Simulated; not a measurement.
BaO:
Space group P6₃/mmc (No. 194); a = b = 3.7818 Å, c = 6.5950 Å, α = β = 90.00°, γ = 120.00°

```tsv
atom	site	symmetry	x	y	z
Ba	2c	-6m2	0.3333	0.6667	0.2500
O	2a	-3m.	0.0000	0.0000	0.0000
```

Relaxed at zero pressure with HSE06 in a plane-wave PAW code.

Problem. The volume is raised by 6 % and shape and atoms relax at that volume. What pressure results, and how do the axes share the change?

Solution. -3.8 GPa; a 2.1 %, b 2.1 %, c 1.7 %; the energy rises by 15 meV/atom.

Problem. The gap sampled on the k-mesh is 3.81 eV before. And after?

Solution. 3.76 eV.

The new structure: 
Space group P6₃/mmc (No. 194); a = 3.861 Å, b = 3.861 Å, c = 6.708 Å, α = 90.00°, β = 90.00°, γ = 120.00°

| atom | site | symmetry | x | y | z |
|---|---|---|---|---|---|
| Ba | 2c | -6m2 | 0.3333 | 0.6667 | 0.2500 |
| O | 2a | -3m. | 0.0000 | 0.0000 | 0.0000 |

The phase is kept; no other phase was compared at this pressure.

Space group P6_3/mmc (anti-NiAs type: O on the Ni site, Ba on the As site). The first step of the workflow began from a Materials Project structure, measured or hypothetical; the Crystallography Open Database copy checked does not list it. It is not the phase usual at ambient conditions (space group No. 225). Symmetry was held in the HSE06 relaxation; its stability against distortions is not shown here. Scalar-relativistic: spin–orbit coupling is off unless named, which matters more the heavier the elements.

Potentials: the later of the program's two PAW sets.
